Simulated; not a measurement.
Molecular dynamics on a 1×1×1 supercell (3 atoms) of MgI2 (fluorite), relaxed with r2SCAN. Forces come from PBEsol in a PAW code: a Nosé-Hoover thermostat at fixed volume, 1300 K, steps of 3 fs. Computed, non-magnetic; the trajectory is short and the cell small, so nothing here is a converged average. The structure comes from a prototype and may be hypothetical.

```yaml
crystal:
  lattice:
    - [0.0, 3.7557205885, 3.7557205885]
    - [3.7557205885, 0.0, 3.7557205885]
    - [3.7557205885, 3.7557205885, 0.0]
  atoms:
    - { symbol: Mg, position: [0.0, 0.0, 0.0] }
    - { symbol: I, position: [0.25, 0.25, 0.25] }
    - { symbol: I, position: [0.75, 0.75, 0.75] }
kpoints:
  mp_grid: { grid: [4, 4, 4] }
hamiltonian:
  xc: pbesol
scf:
  occupations: { method: fermi_dirac, width: 0.112 }
md:
  ensemble: nvt_nose_hoover
  temperature: 1300
  timestep: 3.0
  n_steps: 30
  initial_velocities: maxwell_boltzmann
  seed: 5508
```

Command: `dft run input.yaml --threads 4 --pin off --max-ram 3686MiB --backend cpu --events-out ev --progress --plain --runs-dir out`. It took 46 s on 4 threads of Arm Neoverse V1, on a shared host, load about 0.3 per core; peak host memory 0.45 GiB.

| step | t (fs) | T (K) | free energy F from step 0 (meV/atom) | kinetic energy (meV/atom) | largest force (eV/Å) |
| --- | --- | --- | --- | --- | --- |
| 0 | 0 | 1300 | 0.0 | 112.0 | 0.00 |
| 1 | 3 | 1301 | 0.0 | 112.1 | 0.01 |
| 2 | 6 | 1302 | -0.2 | 112.2 | 0.02 |
| 3 | 9 | 1304 | -0.3 | 112.3 | 0.03 |
| 4 | 12 | 1304 | -0.4 | 112.4 | 0.04 |
| 5 | 15 | 1303 | -0.3 | 112.3 | 0.06 |
| 6 | 18 | 1297 | 0.2 | 111.8 | 0.10 |
| 7 | 21 | 1285 | 1.2 | 110.8 | 0.15 |
| 8 | 24 | 1264 | 3.0 | 108.9 | 0.22 |
| 9 | 27 | 1230 | 5.9 | 106.0 | 0.31 |
| 10 | 30 | 1182 | 10.0 | 101.9 | 0.42 |
| 11 | 33 | 1116 | 15.7 | 96.2 | 0.55 |
| 12 | 36 | 1031 | 23.1 | 88.9 | 0.70 |
| 13 | 39 | 929 | 32.0 | 80.0 | 0.87 |
| 14 | 42 | 810 | 42.4 | 69.8 | 1.06 |
| 15 | 45 | 683 | 53.5 | 58.9 | 1.24 |
| 16 | 48 | 556 | 64.7 | 47.9 | 1.42 |
| 17 | 51 | 441 | 74.8 | 38.0 | 1.58 |
| 18 | 54 | 351 | 82.8 | 30.3 | 1.70 |
| 19 | 57 | 298 | 87.7 | 25.6 | 1.76 |
| 20 | 60 | 288 | 88.8 | 24.8 | 1.77 |
| 21 | 63 | 324 | 85.9 | 27.9 | 1.71 |
| 22 | 66 | 401 | 79.5 | 34.5 | 1.59 |
| 23 | 69 | 510 | 70.6 | 44.0 | 1.43 |
| 24 | 72 | 639 | 60.1 | 55.1 | 1.23 |
| 25 | 75 | 775 | 49.3 | 66.8 | 1.02 |
| 26 | 78 | 906 | 39.2 | 78.1 | 0.82 |
| 27 | 81 | 1025 | 30.4 | 88.3 | 0.65 |
| 28 | 84 | 1126 | 23.5 | 97.0 | 0.49 |
| 29 | 87 | 1206 | 18.6 | 103.9 | 0.36 |
| 30 | 90 | 1264 | 15.7 | 108.9 | 0.26 |

The temperature starts at 1300 K, is lowest at step 20 (288 K, 60 fs) and ends at 1264 K. The atoms start on their lattice sites with kinetic energy alone, so much of it first passes into potential energy. 

Positions (Å) and forces (eV/Å) at step 30:
```
Mg  -0.700  -0.087   0.153     0.218   0.070  -0.124
I    1.917   1.820   1.900    -0.047  -0.014   0.059
I    5.729   5.708   5.582    -0.171  -0.056   0.065
```
